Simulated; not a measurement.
W:
```
W
1.0
    3.09129     0.00000     0.00000
   -1.54564     2.67713     0.00000
    0.00000     0.00000    30.00000
W
2
Direct
  0.33333   0.66667   0.47169
  0.66667   0.33333   0.52831
```
Free-standing layer in the xy plane with vacuum along z and no interaction between images.

Relaxed with PBE.

Task: All from plane-wave PAW PBE, unless another level is named. Give the electronic character.

Result: metallic.

Task: Give the gap with spin–orbit coupling.

Result: none.

Task: And the work function?

Result: 4.08 eV.

Space group P-3m1 (buckled honeycomb). The layer was typed in or built on a layer type; whether it exists free-standing was not checked. Symmetry was held in the PBE relaxation; its stability against distortions is not shown here. The workflow began spin-polarised and lost its moments. Scalar-relativistic: spin–orbit coupling is off unless named, which matters more the heavier the elements.

Potentials: the later of the program's two PAW sets.
